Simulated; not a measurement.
The cell below belongs to a search over invented structures; it isn't taken from experiment.

Input and command of a plane-wave DFT calculation:

```yaml
crystal:
  lattice:
    - [3.6837504396, 0.0, 0.0]
    - [0.0, 3.6837504396, 0.0]
    - [0.0, 0.0, 9.2719256833]
  atoms:
    - { symbol: Er, position: [0.0, 0.5, 0.8741338154] }
    - { symbol: Er, position: [0.5, 0.0, 0.1258661846] }
    - { symbol: Br, position: [0.0, 0.5, 0.2947113885] }
    - { symbol: Br, position: [0.5, 0.0, 0.7052886115] }
basis:
  ecutwfc: 770
kpoints:
  mp_grid: { grid: [10, 10, 4] }
hamiltonian:
  xc: pbe
  pseudopotentials:
    kind: paw
    paw: { Er: "pseudopotentials/pbe/nc/lanthanide_3plus/Er.nc.paw" }
scf:
  occupations: { method: gaussian, width: 0.01 }
output:
  forces: true
  stress: true
  eigenvalues: true
relax:
  adjacent_minimum: "off"
  f_tol: 0.01
  max_steps: 80
  cell: { stress_tol: 0.05 }
```

```bash
dft run input.yaml --threads 1 --pin off --max-ram 2816MiB --backend cpu --events-out ev --progress --plain --runs-dir out
```

Processor: Arm Neoverse V2, 1 thread, on a host shared with other jobs.

Q: How long does it run, and how much memory does it take?

A: About 64 s, peak memory 0.64 GiB. It solves 22 bands at 63 k points (after reduction by symmetry) with about 6149 plane waves (on the last cell), in 14 SCF iterations over 2 ionic steps.

With its 4f electrons in the core of a norm-conserving potential, the lanthanide is trivalent by construction, without f bands, f moments or other valences.
